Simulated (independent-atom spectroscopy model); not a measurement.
Simulated: angle-resolved photoelectron peak ratio of a uniform film on a substrate, with effective attenuation lengths from TPP-2M inelastic mean free paths (nominal band gaps) corrected for elastic scattering by the single-scattering albedo, Dirac-Hartree-Slater cross sections, magic-angle geometry in the dipole approximation. Angles are from the surface normal. Film CeO₂ (7.18 g/cm³) on GaN (6.15 g/cm³), photon energy 1486.7 eV, peaks Ce 3d5/2 (film) and Ga 2p3/2 (substrate).

Attenuation lengths: 0.948 nm for the film peak in the film, 0.667 nm for the substrate peak in the film and 0.707 nm in the substrate.

Question: The model is R = R∞·[1 − exp(−d/(L_f cos θ))]/exp(−d/(L_s cos θ)), with L_f and L_s the lengths of the film and substrate peaks in the film, and R∞ = 1.063 the ratio of the two bulk signals. How thick is the film?

```
emission angle (°)  film/substrate ratio
                 0                  1.79
                10                  1.84
                20                  2.00
                30                  2.33
                40                  2.97
                45                  3.51
                50                  4.32
                55                  5.64
```

Answer: d = 0.75 nm. At normal emission 1 − exp(−d/L_f) = 0.547 and exp(−d/L_s) = 0.325, which gives R ≈ 1.79.
